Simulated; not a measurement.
NbN (rock salt)

```
NbN
1.0
    0.00000     2.19005     2.19005
    2.19005     0.00000     2.19005
    2.19005     2.19005     0.00000
N Nb
1 1
Direct
  0.00000   0.00000   0.00000
  0.50000   0.50000   0.50000
```

Scan: atom 2 (Nb, nearest neighbour N at 2.190 Å; its periodic images, 3.1 Å or more away, move with it) is displaced along Cartesian [110], direction (0.707, 0.707, 0.000) in Cartesian axes, by s. The other atoms stay.

All values below come from PBEsol (plane waves to 420 eV, PAW, scalar-relativistic). k mesh 15×15×15 (Γ-centred), Fermi-Dirac smearing 0.05 eV. E stands for the smeared free energy. With partly filled bands, energies and forces of such displacements shift with the k mesh and the smearing. NbN is run without spin polarisation. NbN was relaxed with its symmetry unable to fall. This is a high-temperature form of NbN. The zero of ΔE is the undisplaced structure.

Successive frames, forces in eV/Å:

```csv
frame,ΔE (meV/cell),F on N1,F on Nb2
s = -0.352 Å,581,"(-2.537, -2.537, 0.000)","(2.537, 2.537, 0.000)"
s = -0.264 Å,311,"(-1.809, -1.809, 0.000)","(1.809, 1.809, 0.000)"
s = -0.176 Å,129,"(-1.112, -1.112, 0.000)","(1.112, 1.112, 0.000)"
```

What are the energy and the forces in the next frame, s = -0.088 Å?

ΔE (meV/cell) = 30.

```tsv
atom	Fx	Fy	Fz
N1	-0.496	-0.496	0.000
Nb2	0.496	0.496	0.000
```

(For displaced atoms, the force is minus the slope of the energy, and its curvature is a force constant, which sets phonon frequencies.)
